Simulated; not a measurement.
## PbSe with a Pb vacancy: gradients before and after relaxing the atoms

Start: a supercell of PbSe (rock salt type, Fm-3m) built from an entry of the Crystallography Open Database (COD), with all atoms left at the host's positions.

```
Pb Se
1.0
     0.00000    9.18195    9.18195
     9.18195    0.00000    9.18195
     9.18195    9.18195    0.00000
Pb Se
26 27
Direct
  0.00000 0.00000 0.33333
  0.00000 0.00000 0.66667
  0.00000 0.33333 0.00000
  0.00000 0.33333 0.33333
  0.00000 0.33333 0.66667
  0.00000 0.66667 0.00000
  0.00000 0.66667 0.33333
  0.00000 0.66667 0.66667
  0.33333 0.00000 0.00000
  0.33333 0.00000 0.33333
  0.33333 0.00000 0.66667
  0.33333 0.33333 0.00000
  0.33333 0.33333 0.33333
  0.33333 0.33333 0.66667
  0.33333 0.66667 0.00000
  0.33333 0.66667 0.33333
  0.33333 0.66667 0.66667
  0.66667 0.00000 0.00000
  0.66667 0.00000 0.33333
  0.66667 0.00000 0.66667
  0.66667 0.33333 0.00000
  0.66667 0.33333 0.33333
  0.66667 0.33333 0.66667
  0.66667 0.66667 0.00000
  0.66667 0.66667 0.33333
  0.66667 0.66667 0.66667
  0.16667 0.16667 0.16667
  0.16667 0.16667 0.50000
  0.16667 0.16667 0.83333
  0.16667 0.50000 0.16667
  0.16667 0.50000 0.50000
  0.16667 0.50000 0.83333
  0.16667 0.83333 0.16667
  0.16667 0.83333 0.50000
  0.16667 0.83333 0.83333
  0.50000 0.16667 0.16667
  0.50000 0.16667 0.50000
  0.50000 0.16667 0.83333
  0.50000 0.50000 0.16667
  0.50000 0.50000 0.50000
  0.50000 0.50000 0.83333
  0.50000 0.83333 0.16667
  0.50000 0.83333 0.50000
  0.50000 0.83333 0.83333
  0.83333 0.16667 0.16667
  0.83333 0.16667 0.50000
  0.83333 0.16667 0.83333
  0.83333 0.50000 0.16667
  0.83333 0.50000 0.50000
  0.83333 0.50000 0.83333
  0.83333 0.83333 0.16667
  0.83333 0.83333 0.50000
  0.83333 0.83333 0.83333
```

Atoms are numbered from 1 in the order listed; like atoms form one site, named after its first atom.

Method: Kohn–Sham DFT, PBE, plane waves and PAW, scalar-relativistic, 420 eV cutoff, Γ-centred 2×2×2 k-points, Fermi–Dirac smearing 0.01 eV, cell charge -2.

The largest force at the start is 0.39 eV/Å. Relaxing the ions at fixed cell moves them by 0.073 Å at most (atom 1, Pb) and 0.041 Å rms.

| site | atom | moved (Å) | first shell before | first shell after | V_zz before (10²¹ V/m²) | η before |
| --- | --- | --- | --- | --- | --- | --- |
| Pb1 | 1 | 0.073 | 6 Se at 3.06 Å | 6 Se at 3.01–3.09 Å | 4.44 | 0.35 |
| Pb4 | 4 | 0.023 | 6 Se at 3.06 Å | 6 Se at 3.05–3.06 Å | -0.016 | 0.00 |
| Pb14 | 14 | 0.022 | 6 Se at 3.06 Å | 6 Se at 3.02–3.08 Å | -9.88 | 0.00 |
| Se27 | 27 | 0.017 | 6 Pb at 3.06 Å | 6 Pb at 3.06–3.07 Å | -0.26 | 0.00 |
| Se29 | 29 | 0.024 | 5 Pb at 3.06 Å | 5 Pb at 3.01–3.02 Å | -9.52 | 0.00 |
| Se31 | 31 | 0.030 | 6 Pb at 3.06 Å | 6 Pb at 3.05–3.09 Å | 1.60 | 0.32 |

**Question.** How do the gradients change?

**Answer.** 

```tsv
site	atom	V_zz after	η after	change of V_zz
Pb1	1	3.18	0.65	-1.26
Pb4	4	0.15	0.00	+0.17
Pb14	14	-9.21	0.00	+0.67
Se27	27	0.93	0.00	+1.19
Se29	29	-9.96	0.00	-0.44
Se31	31	1.82	0.81	+0.22
```

The largest change of V_zz is on Pb1, from 4.44 to 3.18. In per cent, |V_zz| changes by -29 to -7 on Pb, +5 to +14 on Se (all sites that start above 0.5). Where |V_zz| stays above 0.1 and the axes keep their order, η moves most on Pb1, from 0.35 to 0.65. On Se31 V_xx and V_yy change places (or their axes turn by over 50°), so the two values of η hide a larger change. V_zz changes sign on Se27 (same axis). Sites without a gradient aren't listed.

The defect repeats with the cell of 53 atoms, so it feels its images: sites between two images don't show the values beside a lone defect, and zeros or small values of η there can come from the images' arrangement. A uniform background compensates the cell's charge. Spin–orbit coupling is left out, which by the program's warning shifts gradients at and beside heavy atoms such as Pb by some per cent, and by up to a factor of two. With a gap of 0.4 eV on this mesh, small gradients can still move by 0.1 × 10²¹ V/m² or more as the k-mesh gets denser.
Before: The neighbours have not yet relaxed around the defect (largest force 0.39 eV/Å), so a real crystal will differ.

Run times: of two timed runs behind this (inputs of 53 atoms), the shorter needed 2 min of wall time and the longer 4.2 min, on 4 threads of Arm Neoverse V1. Launch command: `dft run input.yaml --threads 4 --pin off --max-ram 10240MiB --backend cpu --events-out ev --progress --plain --runs-dir out`. The machines were shared, so the times are rough. The program was a development build.
